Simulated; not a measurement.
## MnV: computed property card

MnV:
```yaml
crystal:
  lattice:
    - [2.83707, 0.00000, 0.00000]
    - [0.00000, 2.83707, 0.00000]
    - [0.00000, 0.00000, 2.83707]
  atoms:
    - { symbol: Mn, position: [0.00000, 0.00000, 0.00000] }
    - { symbol: V, position: [0.50000, 0.50000, 0.50000] }
```

Space group Pm-3m (No. 221), CsCl type; conventional cell a = b = c = 2.8371 Å, α = β = γ = 90.00°.

Method: PBEsol in a plane-wave PAW code. Structure relaxed to zero pressure with the same functional. Other levels are named where they apply.

Cell and energy:

| Item | Value |
|---|---|
| Volume per atom | 11.42 Å³ |
| Density | 7.70 g/cm³ |
| Formation energy from the elements (no fitted shifts) | -0.29 eV/atom |

Electronic structure:

| Item | Result |
|---|---|
| Electronic character | metallic (no gap) |
| Density of states at the Fermi level | 0.29 states/eV per atom (mean over ±0.08 eV) |

Magnetism:

| Property | Result |
|---|---|
| Magnetic order | non-magnetic (starting moments vanished) |

Mechanics:

| Property | Result |
|---|---|
| Bulk modulus (Birch–Murnaghan fit) | 264 GPa |
| Pressure derivative B′ | 4.2 |
| Elastic constants (relaxed ions, GPa) | C11 = 525, C12 = 133, C44 = 94.4 |
| Mechanical stability | stable (all eigenvalues of C positive) |
| Hill bulk and shear moduli | 264 and 127 GPa |
| Young's modulus | 329 GPa |
| Poisson's ratio | 0.29 |
| Debye temperature from the elastic constants | 599 K |

Phonons:

| Item | Value |
|---|---|
| Highest zone-centre frequency | 257 cm⁻¹ |
| Zone-centre stability | no imaginary mode at Γ |

The workflow started from an entry of the Crystallography Open Database (COD). Its standing as an ambient phase is unchecked. Symmetry was held in the PBEsol relaxation. The workflow began spin-polarised and lost its moments. As this level gives no gap, shear constants depend on the k-mesh and smearing (Fermi–Dirac, 0.1 eV here). As this level gives no gap, phonon frequencies hold no LO–TO term and depend on the k-mesh and smearing (Fermi–Dirac, 0.1 eV here). The references are the lowest solids computed at this level, not always the standard phases.

Potentials: the later of the program's two PAW sets.
